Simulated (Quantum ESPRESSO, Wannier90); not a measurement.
**Li$_{3}$P (P6₃/mmc), plane waves to Wannier functions**

```
begin unit_cell_cart
ang
    4.2192699977    0.0000000000    0.0000000000
   -2.1096349988    3.6539950034    0.0000000000
    0.0000000000    0.0000000000    7.5470600000
end unit_cell_cart
begin atoms_frac
Li   0.0000000000  0.0000000000  0.2500000000
Li   0.0000000000  0.0000000000 -0.2500000000
Li   0.3333333333 -0.3333333333 -0.4164000000
Li  -0.3333333333  0.3333333333  0.4164000000
Li  -0.3333333333  0.3333333333  0.0836000000
Li   0.3333333333 -0.3333333333 -0.0836000000
P    0.3333333333 -0.3333333333  0.2500000000
P   -0.3333333333  0.3333333333 -0.2500000000
end atoms_frac
```

Structure: Materials Project mp-736, symmetrised, not relaxed again. COD (Crystallography Open Database) has an entry of this formula and space group (matched by these alone). Method: PBEsol plane waves in Quantum ESPRESSO 7.5 (PseudoDojo norm-conserving files, 60 Ry, no spin polarisation, no spin-orbit coupling), Bloch states on a 4×4×4 mesh through Γ, Wannier90 4.0.1. Density: 12×12×4 mesh, Gaussian smearing 0.01 Ry.

A tight-binding model is made by disentanglement and projection with no localisation steps (num_iter = 0), so the 32 orbitals stay atom-like: hydrogen-like Li: s;p; P: s;p, axes along x, y, z; frozen window up to 2.12 eV relative to the valence-band maximum. It follows pw.x to 30 meV rms for states up to 1.6 eV relative to the valence-band maximum. Matrix elements depend on this choice of orbitals and windows.

What are the on-site energies relative to the valence-band maximum, and how fast do the hoppings decay?


| atom | orbitals | energy (eV) |
|---|---|---|
| Li1 | s | 7.17 |
| Li1 | pz | 8.00 |
| Li1 | px py | 9.02 |
| Li2 | s | 7.17 |
| Li2 | pz | 8.00 |
| Li2 | px py | 9.02 |
| Li3 | s | 7.67 |
| Li3 | pz | 9.29 |
| Li3 | px py | 9.00 |
| Li4 | s | 7.67 |
| Li4 | pz | 9.29 |
| Li4 | px py | 9.00 |
| Li5 | s | 7.67 |
| Li5 | pz | 9.29 |
| Li5 | px py | 9.00 |
| Li6 | s | 7.67 |
| Li6 | pz | 9.29 |
| Li6 | px py | 9.00 |
| P7 | s | -5.73 |
| P7 | pz | 2.75 |
| P7 | px py | 2.78 |
| P8 | s | -5.73 |
| P8 | pz | 2.75 |
| P8 | px py | 2.78 |

| distance of the centres (Å) | largest modulus (eV) |
|---|---|
| 2–3 | 2.9 |
| 3–4 | 0.89 |
| 4–5 | 1.0 |
| 5–6 | 0.71 |
| 6–7 | 0.10 |
